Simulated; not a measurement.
Cs$_{2}$SnI$_{6}$ in space group Fm-3m (No. 225; I on 24e, Cs on 8c, Sn on 4a) under volume change, plane-wave PAW r²SCAN, shape and atoms relaxed at each volume.

| V (Å³/atom) | E − E(relaxed) (meV/atom) | P (GPa) | gap on the k-mesh (eV) |
|---|---|---|---|
| 41.945 | 15.3 | 1.34 | 0.20 |
| 43.327 | 6.2 | 0.78 | 0.28 |
| 44.710 | 1.4 | 0.34 | 0.37 |
| 46.093 | 0.0 | 0.00 | 0.46 |
| 47.476 | ___ | ___ | ___ |
| 48.859 | 4.4 | -0.47 | 0.62 |
| 50.241 | ___ | ___ | ___ |

Question: Fill in the missing entries.

Answer: 
- 47.476, E − E(relaxed) (meV/atom): 1.2
- 47.476, P (GPa): -0.27
- 47.476, gap on the k-mesh (eV): 0.54
- 50.241, E − E(relaxed) (meV/atom): 9.2
- 50.241, P (GPa): -0.63
- 50.241, gap on the k-mesh (eV): 0.69

Question: What does a third-order Birch–Murnaghan fit give for V₀, B₀ and B′?

Answer: V₀ = 46.10 Å³/atom, B₀ = 10.1 GPa, B′ = 7.4.

Question: How does the gap respond to pressure near equilibrium?

Answer: dE_g/d ln V ≈ 2.7 eV, so dE_g/dP = −(dE_g/d ln V)/B₀ ≈ -270 meV/GPa (for the gap sampled on this mesh).

Symmetry was held in the r²SCAN relaxation; of distortions, only those at the zone centre were tested. Scalar-relativistic: spin–orbit coupling is off unless named, which matters more the heavier the elements.

Potentials: the later of the program's two PAW sets.
